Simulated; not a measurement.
Level of theory: DFT, PBEsol, scalar-relativistic, no spin polarisation; plane waves to 600 eV with PAW datasets, Γ-centred 8×8×6 mesh, 0.05 eV Gaussian smearing. The datasets are the program's generated set soft_2.

The calculation on CuX, where X is one element, gave:

```yaml
Space_group: P6_3mc (No. 186)
Conventional_cell: a = 4.348 Å, b = 4.348 Å, c = 7.138 Å, α = 90.00°, β = 90.00°, γ = 120.00°
Volume: 29.21 Å³/atom
Band_gap: zero (semimetal)
Density_of_states_at_the_Fermi_level: about 5e-06 states/(eV·atom) (so small a value isn't resolved on this mesh)
Formation_energy_from_the_elements_0_K_uncorrected: 0.08 eV/atom (unstable against the elements)
```

Sites: Cu on 2b, X on 2b.

Task: Which element is X?
A. Fr
B. At
C. Bi

Result: B. X is At, so the compound is CuAt.

The cell came from substitution into a structure type; whether the compound takes it is for experiment to say.

Scalar-relativistic only: spin–orbit splittings of the heavy atoms' levels are missing. The cutoff lies a little under the one recommended for one of the datasets. At this volume the filled and empty bands only touch, so this is a zero-gap semimetal rather than a metal, and a semilocal functional can cause such a touching.

A run of the PBEsol single point behind this (4 atoms in its input) took 67 s of wall time on 4 threads of Arm Neoverse V2. Command: `dft run input.yaml --threads 4 --pin off --max-ram 4096MiB --backend cpu --events-out ev --progress --plain --runs-dir out`. The host was shared, and the program was a development build.
